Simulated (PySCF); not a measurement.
# SeSn (SMILES [Se]=[Sn]): values from several kinds of calculation

| quantity | value | level | conditions |
|---|---|---|---|
| dipole moment | 3.94 D | HF/def2-TZVPD, PySCF | [1] |
| dipole moment | 2.84 D | PBE/def2-TZVPD, PySCF | [1] |
| highest occupied level | -9.08 eV | HF/def2-TZVPD, PySCF | [1] |
| highest occupied level | -6.15 eV | PBE/def2-TZVPD, PySCF | [1] |
| mean static polarisability | 74.0 bohr³ | HF/def2-TZVPD, PySCF | [1] |
| mean static polarisability | 75.9 bohr³ | PBE/def2-TZVPD, PySCF | [1] |
| orbital gap | 8.98 eV | HF/def2-TZVPD, PySCF | [1] |
| orbital gap | 2.93 eV | PBE/def2-TZVPD, PySCF | [1] |

[1] gas phase, geometry r2SCAN-D4/def2-TZVP.

Levels differ between rows, so values are not all on one footing.
